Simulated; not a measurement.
Given:

Starting cell, VN (rock salt):

```
VN
1.0
    0.00000     2.05846     2.05846
    2.05846     0.00000     2.05846
    2.05846     2.05846     0.00000
N V
1 1
Direct
  0.00000   0.00000   0.00000
  0.50000   0.50000   0.50000
```

In each cell atom 2 (V, nearest neighbour N at 2.058 Å; its periodic images, 2.9 Å or more away, move with it) moves by s·(0.707, 0.707, 0.000) (along Cartesian [110]), the rest being held.

Calculation: PBE (plane waves to 420 eV, PAW, scalar-relativistic). k mesh 16×16×16 (Γ-centred), Fermi-Dirac smearing 0.05 eV. E stands for the smeared free energy. With partly filled bands, energies and forces of such displacements shift with the k mesh and the smearing. The PAW data are the program's earlier set. VN is run without spin polarisation. VN was relaxed with its symmetry unable to fall. ΔE is measured from the undisplaced structure.

The scan covers s from -0.410 to 0.410 Å in 11 points.

Question: Is this a single well or a double well?

Answer: A single well with its minimum at or next to zero displacement.

Question: Is the energy the same for equal positive and negative displacements?

Answer: Even: the same for both signs. With its periodic images moving along, the atom's site symmetry in this cell is m-3m.

Question: What force acts on the atom along the line at s = -0.410 Å?

Answer: 3.62 eV/Å.

Question: What is the energy change at s = 0.410 Å?

Answer: 653 meV/cell.

Question: What is the force constant k = d²E/ds² of this move at s = 0?

Answer: 5.09 eV/Å².

(For displaced atoms, the force is minus the slope of the energy, and its curvature is a force constant, which sets phonon frequencies.)
